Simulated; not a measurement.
GaN:
```yaml
crystal:
  lattice:
    - [0.00000, 2.10502, 2.10502]
    - [2.10502, 0.00000, 2.10502]
    - [2.10502, 2.10502, 0.00000]
  atoms:
    - { symbol: Ga, position: [0.00000, 0.00000, 0.00000] }
    - { symbol: N, position: [0.50000, 0.50000, 0.50000] }
```

Relaxed with HSE06. Special points in fractions of this cell's reciprocal vectors: Γ (0.000, 0.000, 0.000); X (0.500, 0.000, 0.500); U (0.625, 0.250, 0.625); K (0.375, 0.375, 0.750); L (0.500, 0.500, 0.500); W (0.500, 0.250, 0.750).

Q: List the band energies nearest the valence-band maximum at these points for the unnamed program at the HSE06 level (PAW).

A: In eV from the valence-band maximum; up to three levels below and the lowest one above (degenerate levels repeated), none deeper than 8.9 eV; … stands for higher levels left out; points with the same levels are listed once.

```csv
k,below,above
Γ,-0.54 -0.54 -0.54,3.68 …
X,-7.81 -3.33 -3.33,1.94 …
U,-6.76 -6.16 -2.33,4.59 …
L,-0.22 -0.22,5.98 …
W,-5.87 -5.87 -4.83,6.71 …
```

Space group Fm-3m (rock salt). This is a known high-pressure phase of the composition, computed here at zero pressure and temperature. The HSE06 relaxation kept the symmetry of its start; whether a distortion lowers the energy is not shown. The hybrid was solved on a coarse mesh, the path and, where they were found, the r²SCAN edge points; its band edges are the extreme levels among these. Scalar-relativistic: spin–orbit coupling is off unless named, which matters more the heavier the elements.

Potentials: the earlier of the program's two PAW sets. The files were generated under PBE; for other functionals the program regenerates the frozen cores, and for LDA and PBEsol the local potential too.
